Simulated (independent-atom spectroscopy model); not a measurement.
Simulated without chemical shifts from Dirac-Slater cross sections, dipole angular factors and TPP-2M paths; analyser transmission is flat. The TPP-2M gap parameter is 3.6 eV. At this photon energy non-dipole terms are ignored and TPP-2M is extrapolated. Listed are full shells bound by more than 14 eV, with kinetic energy above 150 eV and area above 1 % of the strongest (a doublet is listed only if both partners pass the cuts on binding and kinetic energy, and then whole if its stronger partner passes 1 %); Auger lines and the 2s levels of N, O and F are left out, and shallow levels are bands in real solids. Conditions: photon energy 2984.3 eV, 54.7° between source and analyser; density 6.95 g/cm³.

**Question.** Every element of the compound shows at least one peak. Which elements are present, and in what ratio?

```
binding energy (eV)  relative intensity
               23.9                10.9
               24.9                 7.7
               83.6                32.8
              137.1                11.3
              484.9                77.9
              493.2                54.7
              532.0                35.9
              714.6               100.0
              756.5                52.0
              884.7                41.4
```

In this model the signal per atom, relative to the largest, is 1.00 for the peak at 714.6, 0.180 for the peak at 532.0.

**Answer.** SnO₂. Assignments: 23.9 Sn 4d5/2, 24.9 Sn 4d3/2, 83.6 Sn 4p, 137.1 Sn 4s, 484.9 Sn 3d5/2, 493.2 Sn 3d3/2, 532.0 O 1s, 714.6 Sn 3p3/2, 756.5 Sn 3p1/2, 884.7 Sn 3s. Intensity over signal per atom gives Sn 100.0/1.00 ≈ 100, O 35.9/0.180 ≈ 200, in the ratio 1 : 2.
